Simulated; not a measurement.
Bi2Te3:
```
Bi2Te3
1.0
    2.22417     1.28413    10.64778
   -2.22417     1.28413    10.64778
    0.00000    -2.56826    10.64778
Bi Te
2 3
Cartesian
  0.00000   0.00000  19.24275
  0.00000   0.00000  12.70059
  0.00000   0.00000  25.06927
  0.00000   0.00000   6.87408
  0.00000   0.00000   0.00000
```

Relaxed with PBE. Special points in fractions of this cell's reciprocal vectors: Γ (0.000, 0.000, 0.000); T (0.500, 0.500, 0.500); H2 (0.824, 0.176, 0.500); H0 (0.500, -0.176, 0.176); L (0.500, 0.000, 0.000); S0 (0.338, -0.338, 0.000); S2 (0.662, 0.000, 0.338); F (0.500, 0.000, 0.500).

### Question
List the band energies nearest the valence-band maximum at these points for PBE in a plane-wave PAW code.

### Answer
In eV from the valence-band maximum; about four levels below and three above (degenerate sets whole), none deeper than 8.9 eV; points with the same levels are listed once.

```tsv
k	below	above
Γ	-1.30 -1.30 -0.62 -0.62 0.00	0.50 1.07 1.07
T	-1.18 -1.18 -0.74 -0.74 -0.27	0.80 1.31 1.31
H2	-2.32 -1.40 -0.74 -0.56	1.53 1.88 2.54
L	-2.39 -1.71 -0.71 -0.47	0.90 1.61 2.71
S0	-2.53 -1.32 -0.90 -0.51	1.50 2.23 2.25
F	-1.62 -1.47 -1.01 -0.85	1.39 1.54 2.16
```

Space group R-3m. The PBE relaxation kept the symmetry of its start. A crystal of weakly bound layers computed without a dispersion correction: the cell and the soft elastic constants depend strongly on that. Spin–orbit coupling is left out wherever it is not named.

Potentials: the later of the program's two PAW sets.
